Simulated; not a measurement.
**Property card for Nb₂O₅**

Nb$_{2}$O$_{5}$:
```xyz
7
Lattice="6.4474 1.9119 0.0000 -6.4474 1.9119 0.0000 -0.0494 0.0000 3.9826" Properties=species:S:1:pos:R:3 pbc="T T T"
Nb     4.5140     1.9119     3.7176
Nb    -4.5634     1.9119     0.2650
O      4.5048     1.9119     1.9434
O     -4.5541     1.9119     2.0392
O      0.0000     0.0000     0.0000
O      2.3826     1.9119     0.0157
O     -2.4320     1.9119     3.9669
```

Space group C2/m (No. 12); conventional cell a = 12.8947 Å, b = 3.8239 Å, c = 3.9829 Å, α = γ = 90.00°, β = 90.71°.

Method: DFT-r²SCAN with PAW potentials. The cell and atoms are relaxed at this level. Other levels are named where they apply.

Cell and energy:

Volume per atom: 14.03 Å³
Density: 4.50 g/cm³
Formation energy from the elements (no fitted shifts): -2.85 eV/atom

Electronic structure:

- Band gap = 2.74 eV (indirect)
- Valence-band maximum = at L2 (k = 0.000, 0.500, 0.500 in fractions of the reciprocal vectors)
- Conduction-band minimum = at Y2 (k = 0.500, 0.500, 0.000 in fractions of the reciprocal vectors)
- Smallest direct gap on the standard path = 3.36 eV
- Electron effective mass = 0.48, 0.53, 1.9 mₑ (principal values)
- Electron effective mass with spin–orbit coupling = 0.48, 0.53, 1.9 mₑ (principal values)
- Hole effective mass = 1.0, 2.7, 4.8 mₑ (principal values)
- Hole effective mass with spin–orbit coupling = 1.0, 2.7, 4.8 mₑ (principal values)
- HSE06 gap on the r²SCAN cell = 3.72 eV
- Gap with spin–orbit coupling = 2.73 eV

Mechanics:

* **Bulk modulus (Birch–Murnaghan fit)**: 142 GPa
* **Pressure derivative B′**: 8.5

Charges:

Bader charges: Nb +2.88, O -1.23 to -1.08 e

The first step of the workflow began from a Materials Project structure, measured or hypothetical; the Crystallography Open Database copy checked does not list it. COD files the formula under space group No. 3, 15, 139. Whether it is the stable phase at ambient conditions was not checked. The cell was relaxed with r²SCAN under the symmetry of its start; its stability against distortions is not shown here. No spin polarisation was allowed. The references are the lowest solids computed at this level, not always the standard phases (solids in place of the gases). Spin–orbit coupling is left out wherever it is not named.

Potentials: the later of the program's two PAW sets.
